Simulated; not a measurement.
With the unnamed program at the PBEsol level (PAW), Hf2SiB2 in the hexagonal phase (P-6m2; Hf on 2h, Si on 1a, B on 1b, B on 1f) relaxes to a = 3.129 Å, c = 7.627 Å. Its formation energy from the elements is -0.87 eV/atom, with no fitted shifts.

Electronic character: metallic (no gap). Gap from PBEsol with spin–orbit coupling: none (metallic).

The bulk modulus is 190 GPa. The highest mode at Γ lies at 829 cm⁻¹.

The start of the workflow was typed in or built on a structure type; neither database checked (COD, Materials Project) lists it. Its standing as an ambient phase is unchecked. The cell was relaxed with PBEsol under the symmetry of its start; its stability against distortions is not shown here. The run is not spin-polarised. As this level gives no gap, phonon frequencies hold no LO–TO term and depend on the k-mesh and smearing (Fermi–Dirac, 0.1 eV here). The references are the lowest solids computed at this level, not always the standard phases. Spin–orbit coupling is left out wherever it is not named.

Potentials: the earlier of the program's two PAW sets. The files were generated under PBE; for other functionals the program regenerates the frozen cores, and for LDA and PBEsol the local potential too.
